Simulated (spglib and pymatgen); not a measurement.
**TiS$_{2}$ in Fd-3m**

Space group Fd-3m, origin choice 1 (No. 227); a = b = c = 9.808 Å, α = β = γ = 90.00°

| atom | site | symmetry | x | y | z |
|---|---|---|---|---|---|
| Ti | 16c | .-3m | 0.1250 | 0.1250 | 0.1250 |
| S | 32e | .3m | 0.3724 | 0.3724 | 0.3724 |

### Question
Decompose the zone-centre vibrations into irreducible representations and say which are IR or Raman active.

### Answer
Point group m-3m, 12 atoms in the primitive cell, 36 modes. Γ = A1g + Eg + T1g + 2T2g + 2A2u + 2Eu + 4T1u + 2T2u. Acoustic: T1u. IR active: 3T1u. Raman active: A1g + Eg + 2T2g. Silent: T1g + 2A2u + 2Eu + 2T2u. (Labels as in phonopy's character tables, standard setting.)

Coordinates from mp-9027 of the Materials Project (computed, not measured). Worked out with spglib and pymatgen to 0.01 Å.
